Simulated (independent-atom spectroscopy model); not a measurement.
## X-ray reflectivity of Fe / B₄C / SiO₂

Simulated: specular X-ray reflectivity by Parratt recursion with Névot-Croce roughness and Henke factors; no beam divergence or background; θ is the grazing angle of incidence, not 2θ. Photon energy 8047.8 eV; layers from the top.

| layer | density (g/cm³) | thickness (nm) | roughness of its top (nm) |
| --- | --- | --- | --- |
| Fe | 7.57 | 4.22 | 0.66 |
| B₄C | 2.25 | 47.9 | 0.84 |
| SiO₂ | 2.2 | substrate | 0.53 |

(θ (°), log₁₀ R): (0.070, -0.02), (0.090, -0.03), (0.110, -0.04), (0.130, -0.05), (0.150, -0.06), (0.170, -0.07), (0.190, -0.09), (0.210, -0.12), (0.230, -0.26), (0.250, -0.37), (0.270, -0.42), (0.290, -0.50), (0.310, -0.56), (0.330, -0.62), (0.350, -0.69), (0.370, -0.76), (0.390, -0.81), (0.410, -0.87), (0.430, -0.94), (0.450, -1.01), (0.470, -1.06), (0.490, -1.13), (0.510, -1.20), (0.530, -1.27), (0.550, -1.33), (0.570, -1.40), (0.590, -1.48), (0.610, -1.55), (0.630, -1.62), (0.650, -1.70), (0.670, -1.78), (0.690, -1.86), (0.710, -1.93), (0.730, -2.02), (0.750, -2.11), (0.770, -2.20), (0.790, -2.28), (0.810, -2.37), (0.830, -2.49), (0.850, -2.59), (0.870, -2.68), (0.890, -2.78), (0.910, -2.91), (0.930, -3.04), (0.950, -3.14), (0.970, -3.25), (0.990, -3.40), (1.010, -3.55), (1.030, -3.65), (1.050, -3.76)

The reflectivity stays below one half from 0.25° on. Away from its ends the grid shows no minima deeper than 0.02 in log₁₀ R, and log₁₀ R is -3.8 at 1.05°.
